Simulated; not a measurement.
Relaxed MgSe (rock salt):

```
CELL_PARAMETERS angstrom
      0.00000     5.47223     5.47223
      2.73611     0.00000     2.73611
      2.73611     2.73611     0.00000
ATOMIC_POSITIONS crystal
  Se 0.00000 0.00000 0.00000
  Se 0.50000 0.00000 0.00000
  Mg 0.25000 0.50000 0.50000
  Mg 0.75000 0.50000 0.50000
```

The atoms are displaced by Q × the pattern below (from a DFPT mode at L = (0.5, 0.0, 0.0), largest move 1; Q in Å), at fixed cell. (q is in reciprocal vectors of the primitive cell; the cell shown is doubled to hold the pattern.)

| atom | x | y | z |
|---|---|---|---|
| Se1 | -0.577 | 0.577 | 0.577 |
| Se2 | 0.577 | -0.577 | -0.577 |

Atoms not listed stay in place.

The numbers are results of r2SCAN (plane waves to 500 eV, PAW, scalar-relativistic), not measurements. k mesh 5×10×10 (Γ-centred), Fermi-Dirac smearing 0.05 eV. Energies are smeared free energies. MgSe was relaxed with its symmetry unable to fall. ΔE is measured from the undisplaced structure.

```json
[
 {"Q (Å)": "-0.2800", "ΔE (meV/cell)": "withheld"},
 {"Q (Å)": "-0.2333", "ΔE (meV/cell)": "507"},
 {"Q (Å)": "-0.1867", "ΔE (meV/cell)": "324"},
 {"Q (Å)": "-0.1400", "ΔE (meV/cell)": "182"},
 {"Q (Å)": "-0.0933", "ΔE (meV/cell)": "81"},
 {"Q (Å)": "-0.0467", "ΔE (meV/cell)": "20"},
 {"Q (Å)": "0.0000", "ΔE (meV/cell)": "0"},
 {"Q (Å)": "0.0467", "ΔE (meV/cell)": "20"},
 {"Q (Å)": "0.0933", "ΔE (meV/cell)": "81"},
 {"Q (Å)": "0.1400", "ΔE (meV/cell)": "182"},
 {"Q (Å)": "0.1867", "ΔE (meV/cell)": "324"},
 {"Q (Å)": "0.2333", "ΔE (meV/cell)": "507"},
 {"Q (Å)": "0.2800", "ΔE (meV/cell)": "withheld"}
]
```

Problem. Fit an even polynomial form (powers 2, 4) to the given rows and predict ΔE at Q = 0.2800.

Solution. Least squares on the 11 given rows: ΔE = (9270)·Q² + (817.7)·Q⁴, in meV/cell with Q in Å; root-mean-square residual 0.1 meV/cell. At 0.2800 the fit gives 732 meV/cell; the calculation gives 732 meV/cell, the same to the digits shown. The quadratic term alone would give 727 meV/cell.

(For displaced atoms, the force is minus the slope of the energy, and its curvature is a force constant, which sets phonon frequencies.)
